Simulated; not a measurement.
**Notes on PbC2Se2**

```
Pb C Se
1.0
     9.33429    0.00000    0.00000
    -4.66714    8.08373    0.00000
     0.00000    0.00000    4.12085
Pb C Se
3 6 6
Cartesian
  2.3336 4.0419 2.0604
  -2.3336 4.0419 2.0604
  4.6671 0.0000 2.0604
  4.6671 6.6416 0.0000
  -3.4182 7.3627 0.0000
  1.2489 0.7211 0.0000
  0.0000 1.4421 0.0000
  8.0854 0.7211 0.0000
  3.4182 7.3627 0.0000
  4.6671 4.7810 0.0000
  -1.8069 6.4324 0.0000
  2.8602 1.6513 0.0000
  0.0000 3.3027 0.0000
  6.4741 1.6513 0.0000
  1.8069 6.4324 0.0000
```

Level: r2SCAN, no spin polarisation; 500 eV; 4×4×8 Γ-centred mesh; fermi-dirac occupations (width 0.1481 eV); the program, fixed geometry.

**Question.** What is the character of the valence top and the conduction bottom?

**Answer.** Within 0.7 eV of the edges, the states project mainly on Se p (75 %) and C p (16 %) below the gap and on Pb p (51 %) and C p (34 %) above it.

**Question.** Where is the largest force?

**Answer.** The largest is on C5 (and as large on other atoms): 2.23 eV/Å, components (-1.93, 1.12, 0.00). It makes 60° with the line to a nearest neighbour, C4 at 1.44 Å.

**Question.** What does the stress say?

**Answer.** The pressure is 0.6 GPa (compression positive), so with the atoms held at these fractions the cell would first expand; the forces are large, so a full relaxation may end otherwise. The principal stresses -0.2, 0.9, 0.9 GPa differ, so its shape would change too.

**Question.** What is the formation energy?

**Answer.** 0.07 eV an atom against the elements' usual phases (free molecules for gases, crystals otherwise, with no correction for O₂ or N₂), so at this geometry it isn't bound against them. Relaxing would lower it.

**Question.** Is there a gap, and of what kind?

**Answer.** The gap is 0.75 eV, indirect (the least direct gap found is 0.87 eV). A semilocal functional usually gives too small a gap.

Origin: a known structure type with other elements, at an estimated volume, so it need not be a known compound. Caveats: no spin-orbit coupling, which can shift this gap by tenths of an eV; atoms or cell far from equilibrium.

The run behind this (15 atoms in its input) took 4 min (wall time) on one thread (processor not recorded). The program was a development build.
